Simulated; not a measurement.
MgSe (rock salt, Fm-3m) at seven volumes, r²SCAN (plane waves, PAW), scaled uniformly. One row is withheld.

| V (Å³/atom) | P (GPa) |
|---|---|
| 18.639 | 7.57 |
| 19.254 | ? |
| 19.868 | 2.15 |
| 20.482 | 0.00 |
| 21.097 | -1.84 |
| 21.711 | -3.43 |
| 22.326 | -4.79 |

Question: Fit the shown pressures and predict the withheld one.

Answer: P = (3/2)B₀(x^(7/2) − x^(5/2))[1 + (3/4)(B′ − 4)(x − 1)] with x = (V₀/V)^(2/3). Least squares on the six rows gives V₀ = 20.483 Å³/atom, B₀ = 66.2 GPa, B′ = 4.06. At V = 19.254, x = 1.0421 and P = 4.64 GPa. The run itself gave 4.65 GPa.

Symmetry was held in the r²SCAN relaxation.

Potentials: the later of the program's two PAW sets.
